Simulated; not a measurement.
SnO₂ (rutile, P4_2/mnm) under volume change, DFT-PBEsol with PAW potentials, shape and atoms relaxed at each volume.

```csv
V (Å³/atom),E − E(relaxed) (meV/atom),P (GPa),gap on the k-mesh (eV)
11.080,69.9,22.48,1.97
11.446,29.1,13.60,1.59
11.811,6.8,6.18,1.24
12.176,0.0,0.00,0.92
12.542,5.9,-5.09,0.64
12.907,22.4,-9.22,0.39
13.272,47.3,-12.50,0.20
```

### Question
What does a third-order Birch–Murnaghan fit give for V₀, B₀ and B′?

### Answer
V₀ = 12.18 Å³/atom, B₀ = 185 GPa, B′ = 5.5.

### Question
How does the gap respond to pressure near equilibrium?

### Answer
dE_g/d ln V ≈ -9.8 eV, so dE_g/dP = −(dE_g/d ln V)/B₀ ≈ 53 meV/GPa (for the gap sampled on this mesh).

Symmetry was held in the PBEsol relaxation. Scalar-relativistic: spin–orbit coupling is off unless named, which matters more the heavier the elements.

Potentials: the later of the program's two PAW sets.
